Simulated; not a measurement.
TiCl$_{2}$: relaxation

The command:

```bash
dft run input.yaml --threads 2 --pin off --max-ram 4096MiB --backend cpu --events-out ev --progress --plain --runs-dir out
```

The input file (plane waves):

```yaml
crystal:
  lattice:
    - [1.839984, 3.186942, 0.0]
    - [-1.839984, 3.186942, 0.0]
    - [0.0, -4.249256, 11.873162]
  atoms:
    - { symbol: Ti, position: [0.0, 0.0, 0.0], spin: 1.0 }
    - { symbol: Ti, position: [0.0, 0.0, 0.5], spin: 1.0 }
    - { symbol: Cl, position: [0.58793, 0.58794, 0.3819] }
    - { symbol: Cl, position: [0.58793, 0.58794, 0.8819] }
    - { symbol: Cl, position: [0.41207, 0.41206, 0.1181] }
    - { symbol: Cl, position: [0.41207, 0.41206, 0.6181] }
  symmetry: { detect: false, time_reversal: true }
kpoints:
  mp_grid: { grid: [6, 6, 3], shift: [0, 0, 0] }
magnetization:
  spin_polarized: true
scf:
  occupations: { method: gaussian, width: 0.0489 }
  lower_state_search: "off"
hamiltonian:
  pseudopotentials: { kind: paw }
  xc: r2scan
basis:
  ecutwfc: 500
  fft_grid_basis: typed
relax:
  max_steps: 80
  cell: { p_target: 0.0 }
output:
  forces: true
  stress: true
  eigenvalues: true
  bader: true
  populations: true
  elf: true
  write_potential: true
  volumetric_format: npy
  dos:
    e_range: [-12, 8]
    de: 0.05
    projected: { site_lists: { Cl: [Cl], Ti: [Ti] } }
  write_density: true
checkpoint:
  read: saved_state
```

Origin of the cell: a known structure type with other elements, at an estimated volume, so it need not be a known compound.

The saved state is a converged single point of the same cell, with its larger moments on Ti1 up, Ti2 up.

The program first moved the atoms by about 0.01 Å at random, to leave a saddle point that the symmetry would hold.

Steps («new basis» is an SCF on plane waves selected anew at the same cell):

| step | ΔF (meV/atom) | max force component (eV/Å) | P (GPa) | volume (Å³) | SCF iterations | step was |
| --- | --- | --- | --- | --- | --- | --- |
| 1 | 0.0 | 0.456 | 0.82 | 139.25 | 8 | accepted |
| 2 | -22.7 | 0.189 | 1.13 | 147.87 | 11 | accepted |
| 3 | -29.0 | 0.066 | 0.31 | 153.43 | 10 | accepted |
| 4 | -29.7 | 0.006 | 0.01 | 155.75 | 9 | accepted |
| 5 | -29.7 | 0.012 | -0.01 | 156.62 | 10 | accepted |
| 6 | -29.7 | 0.008 | 0.00 | 157.28 | 10 | accepted |
| 7 | -30.6 | 0.008 | 0.00 | 157.28 | 10 | new basis |

Step 1, with forces in eV/Å:

```xyz
6
Lattice="1.840 3.187 0.000 -1.840 3.187 0.000 0.000 -4.249 11.873" Properties=species:S:1:pos:R:3:forces:R:3 pbc="T T T" step=1
Ti    0.001   -0.010   -0.002    0.020    0.108    0.080
Ti    0.002   -2.116    5.941   -0.032    0.002   -0.032
Cl   -0.004    2.133    4.538    0.022    0.003    0.418
Cl    0.001    0.007   10.478    0.001   -0.063    0.360
Cl    0.006    2.128    1.409   -0.019   -0.047   -0.456
Cl   -0.001    0.010    7.337    0.008   -0.004   -0.370
```

Step 2, with forces in eV/Å:

```xyz
6
Lattice="1.852 3.208 0.000 -1.852 3.208 0.001 -0.003 -4.277 12.446" Properties=species:S:1:pos:R:3:forces:R:3 pbc="T T T" step=2
Ti    0.002   -0.004    0.001    0.009    0.046    0.012
Ti   -0.002   -2.129    6.227   -0.014    0.001    0.000
Cl   -0.005    2.148    4.880    0.009    0.001   -0.182
Cl   -0.001    0.003   11.102   -0.001   -0.027   -0.189
Cl    0.004    2.140    1.350   -0.008   -0.020    0.179
Cl   -0.003    0.010    7.575    0.004   -0.002    0.181
```

Step 3, with forces in eV/Å:

```xyz
6
Lattice="1.846 3.197 -0.001 -1.846 3.197 0.001 -0.004 -4.262 12.999" Properties=species:S:1:pos:R:3:forces:R:3 pbc="T T T" step=3
Ti    0.004   -0.004    0.011    0.005    0.024    0.005
Ti   -0.004   -2.120    6.495   -0.007    0.000    0.000
Cl   -0.006    2.142    5.117    0.005    0.001   -0.058
Cl   -0.001    0.000   11.633   -0.001   -0.014   -0.066
Cl    0.005    2.130    1.390   -0.004   -0.010    0.056
Cl   -0.004    0.011    7.874    0.003   -0.001    0.063
```

Step 7, with forces in eV/Å:

```xyz
6
Lattice="1.841 3.190 -0.001 -1.842 3.190 0.001 -0.006 -4.252 13.388" Properties=species:S:1:pos:R:3:forces:R:3 pbc="T T T" step=7
Ti    0.006   -0.003    0.004   -0.001   -0.008   -0.005
Ti   -0.008   -2.112    6.697    0.002    0.000    0.002
Cl   -0.008    2.141    5.303   -0.002    0.000    0.004
Cl   -0.001   -0.003   11.997    0.000    0.004    0.006
Cl    0.006    2.122    1.398    0.001    0.003   -0.002
Cl   -0.007    0.014    8.092   -0.001    0.000   -0.005
```

| Item | Value |
| --- | --- |
| Free energy lowered by | 30.6 meV/atom |
| Volume change | 12.95 % |
| Final pressure | 0.00 GPa |
| Relaxation steps listed | 7 |
| Formation energy (elements under the same functional, gases as molecules, uncorrected) | -1.780 eV/atom |
| Gap on the mesh | 0.51 eV |
| Site moments at the end (small spheres, which read low) | Ti1 +1.5, Ti2 +1.5 μB |
| Total moment | 4.00 μB |

Caveats: no dispersion correction, so spacings can come out too large where layers or molecules are weakly bound; the displaced walk ended near the symmetry of the start; the program displaced the start to leave a saddle point.

Time: 10 min on 2 threads of Arm Neoverse V1 (shared host), peak memory 1 GiB, from a saved density.
